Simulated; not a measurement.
Density of states of a Ti$_{8}$O$_{9}$ cell (a crystal with Ti atoms taken out, relaxed), per eV and atom, broadened by Gaussian smearing of width 0.1 eV and averaged over bins of 0.2 eV, from 8 eV under the Fermi level at most up to where the solved bands end.

These are results of DFT PBE, scalar-relativistic, plane waves, PAW, not measurements.

Settings: cutoff 420 eV, Γ-centred mesh 6×6×6 on the computed 17-atom cell, Gaussian smearing of 0.10 eV; no spin polarisation.

```
CELL_PARAMETERS angstrom
-5.02475 -0.00005 2.82293
2.51231 -4.35159 2.82288
2.51238 4.35161 2.82285
ATOMIC_POSITIONS crystal
Ti 0.82675 0.17339 0.50132
Ti 0.16863 0.49274 0.84010
Ti 0.50739 0.83462 0.15945
Ti 0.17500 0.84099 0.50770
Ti 0.82788 0.49386 0.16057
Ti 0.33762 0.33440 0.33225
Ti 0.66841 0.66555 0.67030
Ti 0.99956 0.00359 0.00109
O 0.79957 0.79827 0.41073
O 0.11450 0.13044 0.73667
O 0.46415 0.47262 0.07990
O 0.07804 0.46556 0.46498
O 0.40398 0.78050 0.79715
O 0.74721 0.13014 0.13932
O 0.13228 0.74403 0.13227
O 0.46445 0.06997 0.44720
O 0.80663 0.41319 0.79685
```

```tsv
E − E_F (eV)	total	O 2p	Ti 3d	Ti 4s	Ti 3p
-7.95	0.445	0.321	0.071	0.035	0.003
-7.75	0.572	0.406	0.099	0.046	0.004
-7.55	0.815	0.584	0.152	0.052	0.006
-7.35	0.635	0.461	0.124	0.032	0.005
-7.15	1.053	0.769	0.216	0.039	0.010
-6.95	1.133	0.848	0.222	0.031	0.013
-6.75	0.800	0.606	0.148	0.022	0.009
-6.55	0.661	0.501	0.118	0.021	0.007
-6.35	0.686	0.532	0.113	0.019	0.008
-6.15	0.718	0.567	0.114	0.017	0.008
-5.95	0.899	0.709	0.149	0.018	0.009
-5.75	0.859	0.684	0.141	0.014	0.007
-5.55	0.944	0.759	0.150	0.015	0.007
-5.35	0.997	0.810	0.156	0.012	0.007
-5.15	0.964	0.801	0.136	0.009	0.007
-4.95	0.821	0.689	0.110	0.007	0.005
-4.75	0.853	0.719	0.112	0.007	0.005
-4.55	0.513	0.440	0.058	0.004	0.003
-4.35	0.879	0.762	0.091	0.005	0.006
-4.15	0.524	0.459	0.050	0.003	0.004
-3.95	0.036	0.032	0.003	0.000	0.000
-3.75	0.000	0.000	0.000	0.000	0.000
-3.55	0.000	0.000	0.000	0.000	0.000
-3.35	0.000	0.000	0.000	0.000	0.000
-3.15	0.000	0.000	0.000	0.000	0.000
-2.95	0.000	0.000	0.000	0.000	0.000
-2.75	0.000	0.000	0.000	0.000	0.000
-2.55	0.005	0.000	0.003	0.001	0.000
-2.35	0.032	0.002	0.022	0.007	0.000
-2.15	0.085	0.005	0.059	0.018	0.000
-1.95	0.152	0.008	0.109	0.030	0.000
-1.75	0.153	0.010	0.109	0.029	0.001
-1.55	0.074	0.004	0.054	0.014	0.000
-1.35	0.258	0.016	0.204	0.031	0.001
-1.15	0.520	0.022	0.452	0.029	0.001
-0.95	0.680	0.032	0.585	0.034	0.002
-0.75	0.632	0.035	0.537	0.029	0.002
-0.55	0.461	0.025	0.401	0.016	0.001
-0.35	0.493	0.032	0.426	0.017	0.001
-0.15	0.508	0.033	0.434	0.022	0.001
0.05	0.263	0.020	0.223	0.011	0.001
0.25	0.376	0.037	0.311	0.015	0.001
0.45	0.249	0.021	0.210	0.009	0.000
0.65	0.223	0.017	0.191	0.008	0.000
0.85	0.245	0.018	0.213	0.006	0.000
```

The columns after the total are the largest Löwdin projections on the valence shells of the potentials, so they needn't add up, and the weight of a shell that a potential lacks goes to other orbitals. 

Spin polarisation was left out, and a magnetic state may lie lower.

Cost: 2 runs of about 13 core-minutes in all (earlier runs that led there not counted), on AMD EPYC (Zen 3) (shared hosts).